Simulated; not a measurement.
Computed frozen-phonon scan: hypothetical NbAs (CsCl type)

Relaxed hypothetical NbAs (CsCl type):

```yaml
crystal:
  lattice:
    - [6.36042, 0.00000, 0.00000]
    - [3.18021, 3.18021, 0.00000]
    - [0.00000, 0.00000, 3.18021]
  atoms:
    - { symbol: Nb, position: [0.00000, 0.00000, 0.00000] }
    - { symbol: Nb, position: [0.50000, 0.00000, 0.00000] }
    - { symbol: As, position: [0.00000, 0.50000, 0.50000] }
    - { symbol: As, position: [0.50000, 0.50000, 0.50000] }
```

The atoms are displaced by Q × the pattern below (from a DFPT mode at M = (0.5, 0.5, 0.0), largest move 1; Q in Å), at fixed cell. (q is in reciprocal vectors of the primitive cell; the cell shown is doubled to hold the pattern.)

```
atom      x      y       z
----  -----  -----  ------
Nb1   0.000  0.000  -1.000
Nb2   0.000  0.000   1.000
```

Atoms not listed stay in place.

Level of theory: PBEsol (plane waves to 420 eV, PAW, scalar-relativistic). k mesh 15×15×15 (Γ-centred), Fermi-Dirac smearing 0.05 eV. Energies are smeared free energies. Stress and pressure are positive under compression. With partly filled bands, energies and forces of such displacements shift with the k mesh and the smearing. NbAs is run without spin polarisation. NbAs was placed on the CsCl prototype; in this space group it isn't among the measured cells at hand, so it is a hypothetical phase, unless it forms under other conditions. NbAs was relaxed with its symmetry unable to fall. ΔE is measured from the undisplaced structure.

| Q (Å) | ΔE (meV/cell) | −dE/dQ from forces (eV/Å) | P (GPa) |
|---|---|---|---|
| -0.280 | 737 | 4.963 | 5.4 |
| -0.233 | 521 | 4.297 | 3.8 |
| -0.187 | 338 | 3.539 | 2.5 |
| -0.140 | 192 | 2.710 | 1.4 |
| -0.093 | 86 | 1.828 | 0.7 |
| -0.047 | 21 | 0.917 | 0.2 |
| 0.000 | 0 | 0.000 | 0.0 |
| 0.047 | 21 | -0.917 | 0.2 |
| 0.093 | 86 | -1.828 | 0.7 |
| 0.140 | 192 | -2.710 | 1.4 |
| 0.187 | 338 | -3.539 | 2.5 |
| 0.233 | 521 | -4.297 | 3.8 |
| 0.280 | 737 | -4.963 | 5.4 |

Summary:

| Property | Value |
|---|---|
| Energy at Q = 0.280 Å | 737 meV/cell |
| Space group of the distorted cell | P4/nmm (No. 129), lowered from Pm-3m |
| Symmetry of the curve | even: the same for both signs |
| Shape of the curve | a single well with its minimum at or next to zero displacement |
| Harmonic wavenumber from the curvature (finite differences) | 170 cm⁻¹ |
| Wavenumber by perturbation theory (DFPT, on another k mesh) | 168 cm⁻¹ |

(For displaced atoms, the force is minus the slope of the energy, and its curvature is a force constant, which sets phonon frequencies.)
